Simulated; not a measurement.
**Calculated ¹⁷O NMR of the central transition for ScH11Br2O6**

Cell: a refined structure from the COD, its atoms then relaxed with PBE in this cell.

Space group P-1 (No. 2); a = 7.4120, b = 8.3680, c = 8.6270 Å, α = 95.12°, β = 114.56°, γ = 101.33°.

| site | Wyckoff | site symmetry | x | y | z |
| --- | --- | --- | --- | --- | --- |
| Sc | 2i | 1 | 0.8782 | 0.8402 | 0.3263 |
| H3 | 2i | 1 | 0.0563 | 0.8255 | 0.6757 |
| H5 | 2i | 1 | 0.0780 | 0.8423 | 0.1044 |
| H7 | 2i | 1 | 0.1627 | 0.0240 | 0.2200 |
| H9 | 2i | 1 | 0.4603 | 0.8359 | 0.0970 |
| H11 | 2i | 1 | 0.5720 | 0.0189 | 0.2069 |
| H13 | 2i | 1 | 0.5991 | 0.5440 | 0.3405 |
| H15 | 2i | 1 | 0.6295 | 0.6897 | 0.4861 |
| H17 | 2i | 1 | 0.2008 | 0.6782 | 0.4778 |
| H19 | 2i | 1 | 0.0381 | 0.5503 | 0.3035 |
| H21 | 2i | 1 | 0.6647 | 0.6819 | 0.9673 |
| H23 | 2i | 1 | 0.7506 | 0.5422 | 0.0652 |
| Br25 | 2i | 1 | 0.8679 | 0.3134 | 0.0873 |
| Br27 | 2i | 1 | 0.4655 | 0.2481 | 0.3023 |
| O29 | 2i | 1 | 0.0330 | 0.9019 | 0.5934 |
| O31 | 2i | 1 | 0.0562 | 0.9193 | 0.1855 |
| O33 | 2i | 1 | 0.5965 | 0.9134 | 0.1714 |
| O35 | 2i | 1 | 0.6559 | 0.6641 | 0.3846 |
| O37 | 2i | 1 | 0.0605 | 0.6523 | 0.3829 |
| O39 | 2i | 1 | 0.7148 | 0.6484 | 0.0817 |

One atom of each set is listed.

Method: Kohn–Sham DFT, r2SCAN, plane waves and PAW, scalar-relativistic, 500 eV cutoff, Γ-centred 4×3×3 k-points, Fermi–Dirac smearing 0.02 eV.

¹⁷O has I = 5/2 and Q = -25.58 mb (Pyykkö 2018); at 23.5 T its Larmor frequency is ν₀ = 135.7 MHz. Only the quadrupole interaction is simulated: positions count from each site's isotropic chemical shift, and J coupling is left out, as are shift anisotropy and dipolar coupling, which fast spinning averages.

Task: What does the ¹⁷O spectrum (fast magic-angle spinning) show for each site?

Result: 

```csv
site,first shell,C_Q (MHz),η,P_Q (MHz),δ_QIS (ppm),breadth (kHz)
O29,"1 H at 0.98 Å, 2 Sc at 2.06–2.09 Å",-6.77,0.28,6.86,-15.3,4.76
O31,"2 H at 0.98–0.99 Å, 1 Sc at 2.19 Å",9.17,0.66,9.82,-31.4,9.82
O33,"2 H at 0.98–0.99 Å, 1 Sc at 2.20 Å",9.21,0.66,9.85,-31.6,9.90
O35,"2 H at 0.98–0.99 Å, 1 Sc at 2.24 Å",9.75,0.64,10.4,-35.2,11.0
O37,"2 H at 0.99 Å, 1 Sc at 2.23 Å",9.62,0.65,10.3,-34.3,10.8
O39,"2 H at 0.99 Å, 1 Sc at 2.24 Å",9.21,0.65,9.84,-31.5,9.88
```

δ_QIS = −(ν_Q²/30ν₀²)[I(I+1) − 3/4](1 + η²/3) × 10⁶ ppm with ν_Q = 3|C_Q|/[2I(2I−1)]; it falls as 1/B₀² in ppm, and the breadth as 1/B₀ in kHz.

At O29 V_zz points along its shortest bond, to H (within 1°).

The largest force is 0.5 eV/Å, so the atoms aren't at the calculated equilibrium and relaxing them would move these values. The entry's hydrogen positions were far off; the other atoms hardly move on relaxation.

Hardware: 1 thread of Intel Xeon Platinum 8488C (Sapphire Rapids) (x86_64; 64 cores open to the job, memory cap 3.0 GiB, no GPU), a shared host with a load of 0.6 a core. Wall time 3.1 min, CPU time 3.1 min, peak memory 2.1 GiB.
